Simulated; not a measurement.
The relaxed structure here is a generated cell of AlV2C: the first start was made by a random draw of sites in a space group, and the end was not matched to a known phase here, so it may be hypothetical.

The end point of a relaxation of AlV₂C. Computed with r2SCAN (plane waves to 500 eV, PAW, scalar-relativistic).

```xyz
4
Lattice="3.3257 0.0000 0.0000 0.0000 3.3257 0.0000 0.0000 0.0000 4.6205" Properties=species:S:1:pos:R:3 pbc="T T T"
Al     1.6629     1.6629     2.3103
C      0.0000     0.0000     2.3103
V      1.6629     1.6629     0.0000
V      0.0000     0.0000     0.0000
```

### Question
Find the space group and the Wyckoff positions (tolerance 0.01 Å).

### Answer
Space group P4/mmm (No. 123); a = 3.326 Å, b = 3.326 Å, c = 4.621 Å, α = 90.00°, β = 90.00°, γ = 90.00°

```json
[
 {"atom": "Al", "site": "1d", "symmetry": "4/mmm", "x": "0.5000", "y": "0.5000", "z": "0.5000"},
 {"atom": "C", "site": "1b", "symmetry": "4/mmm", "x": "0.0000", "y": "0.0000", "z": "0.5000"},
 {"atom": "V", "site": "1c", "symmetry": "4/mmm", "x": "0.5000", "y": "0.5000", "z": "0.0000"},
 {"atom": "V", "site": "1a", "symmetry": "4/mmm", "x": "0.0000", "y": "0.0000", "z": "0.0000"}
]
```

### Question
Give the shortest distances between elements (the closest pairs, up to four, under 3.6 Å).

### Answer
Al–V 2.31 Å; C–V 2.31 Å; Al–C 2.35 Å; V–V 2.35 Å.

Volume per atom: 12.78 Å³
Density: 4.58 g/cm³
Band gap: zero (metallic)
Density of states at the Fermi level: about 0.64 states/eV/atom (0.05 eV Fermi–Dirac broadening, 14×14×10 k-mesh)
Magnetic moment: net 0.02 μB/atom, ferrimagnetic (opposed moments of 0.39 and −0.37 μB on the two inequivalent V sites)

Spin state reached: nearly compensated ferrimagnetic (net 0.02 μB/atom), from parallel starting moments; other spin orders were not run from this start.

The run could not lose the symmetry of its start, so the end can be a saddle point.

All atoms sit on sites fixed by symmetry, so only the cell could relax.
